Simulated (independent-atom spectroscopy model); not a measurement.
# X-ray reflectivity of HfO₂ / ZnO / SiO₂

Simulated: specular X-ray reflectivity by Parratt recursion with Névot-Croce roughness and Henke factors; no beam divergence or background; θ is the grazing angle of incidence, not 2θ. Photon energy 10000 eV; layers from the top.

```tsv
layer	density (g/cm³)	thickness (nm)	roughness of its top (nm)
HfO₂	8.95	11.7	0.8
ZnO	5.07	5.75	0.57
SiO₂	2.2	substrate	0.44
```

(θ (°), log₁₀ R): (0.100, -0.04), (0.150, -0.07), (0.200, -0.10), (0.250, -0.18), (0.300, -0.39), (0.350, -0.93), (0.400, -1.48), (0.450, -1.97), (0.500, -2.13), (0.550, -1.98), (0.600, -2.20), (0.650, -3.04), (0.700, -3.40), (0.750, -2.82), (0.800, -2.92), (0.850, -3.46), (0.900, -4.00), (0.950, -3.88), (1.000, -4.21), (1.050, -4.54), (1.100, -4.03), (1.150, -3.96), (1.200, -4.36), (1.250, -5.47), (1.300, -4.74), (1.350, -4.51), (1.400, -4.78), (1.450, -5.67), (1.500, -6.34), (1.550, -5.72), (1.600, -6.24), (1.650, -6.67), (1.700, -5.73), (1.750, -5.60), (1.800, -5.81), (1.850, -6.07), (1.900, -6.02), (1.950, -6.03), (2.000, -6.27), (2.050, -6.76)

The reflectivity stays below one half from 0.3° on. Away from its ends the grid shows 8 minima deeper than 0.02 in log₁₀ R, and log₁₀ R is -6.8 at 2.05°.
